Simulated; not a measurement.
SiNi$_{2}$:
Space group Pnma (No. 62); a = 4.922 Å, b = 3.696 Å, c = 7.004 Å, α = 90.00°, β = 90.00°, γ = 90.00°

| atom | site | symmetry | x | y | z |
|---|---|---|---|---|---|
| Si | 4c | .m. | 0.2085 | 0.7500 | 0.1135 |
| Ni | 4c | .m. | 0.4577 | 0.2500 | 0.2927 |
| Ni | 4c | .m. | 0.1712 | 0.7500 | 0.4398 |

Relaxed with PBEsol.

Decompose the optical modes at the zone centre into irreducible representations, and say which are infrared and Raman allowed.

Point group mmm: Γ_opt = 6Ag + 3Au + 3B1g + 5B1u + 6B2g + 2B2u + 3B3g + 5B3u. Infrared: B1u, B2u, B3u. Raman: Ag, B1g, B2g, B3g.

Assign frequencies (DFPT, the unnamed program at the PBEsol level (PAW)).

Au 109, Ag 111, B1u 124, Ag 147, B1g 152, B3g 162, B2g 165, Ag 176, B3u 177, B2g 194, B3g 197, B1g 199, Au 202, B3u 205, B3u 215, B2g 225, Ag 229, B2u 237, B1u 241, B1u 272, B2g 279, B3u 281, B1u 285, Ag 308, B2g 318, B3u 381, Au 384, Ag 385, B1u 385, B2u 385, B2g 387, B3g 393, B1g 398 cm⁻¹.

Subscripts of B labels follow the axes of the standard setting.

The cell was relaxed with PBEsol under the symmetry of its start; of distortions, only those at the zone centre were tested. No spin polarisation was allowed. As this level gives no gap, phonon frequencies hold no LO–TO term and depend on the k-mesh and smearing (Fermi–Dirac, 0.1 eV here).

Potentials: the later of the program's two PAW sets.
